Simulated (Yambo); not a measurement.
Input:

```
SiC
1.0
    3.07653     0.00000     0.00000
   -1.53826     2.66435     0.00000
    0.00000     0.00000    12.58370
C Si
5 5
Direct
  0.00000   0.00000   0.95044
  0.66667   0.33333   0.35002
  0.33333   0.66667   0.15011
  0.00000   0.00000   0.54973
  0.33333   0.66667   0.75011
  0.00000   0.00000   0.39973
  0.00000   0.00000   0.80008
  0.33333   0.66667   0.00008
  0.66667   0.33333   0.19991
  0.33333   0.66667   0.59978
```

Workflow: PBEsol (Quantum ESPRESSO, PseudoDojo norm-conserving, 82 Ry, scalar-relativistic), then G0W0 in Yambo (6×6×1 Γ-centred k mesh, 191 bands and a 8 Ry block in the screening, 191 bands in G with the Bruneval-Gonze terminator, plasmon pole fitted at 27.2 eV).

### Question
Give the PBEsol and G0W0 gaps between the band edges found on this mesh, and say where the edges lie.

### Answer
Edges: Γ → M. PBEsol: 1.84 eV; G0W0: 2.66 eV. The mesh misses an edge: along a dense path the PBEsol gap is 1.63 eV. Convergence of the G0W0 settings was not tested. 

Geometry of the Materials Project entry, not relaxed at this level.

This is not the ordinary phase of the substance.
